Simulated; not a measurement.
Li (fcc (Cu type)), relaxed and computed with several functionals (plane waves, PAW).

| functional | a (Å) |
|---|---|
| LDA | 4.234 |
| PBEsol | 4.322 |
| r²SCAN | 4.375 |
| r²SCAN+D4 | ___ |

Problem. Fill in the missing entries.

Solution. 
- r²SCAN+D4, a (Å): 4.369

Not the usual ambient phase: Li, fcc (Cu type). All cells were relaxed under the symmetry of their starts (and spin orders); stability against distortions was not tested throughout.

Potentials: the earlier of the program's two PAW sets. The files were generated under PBE; for other functionals the program regenerates the frozen cores, and for LDA and PBEsol the local potential too.

The program is a plane-wave DFT code.
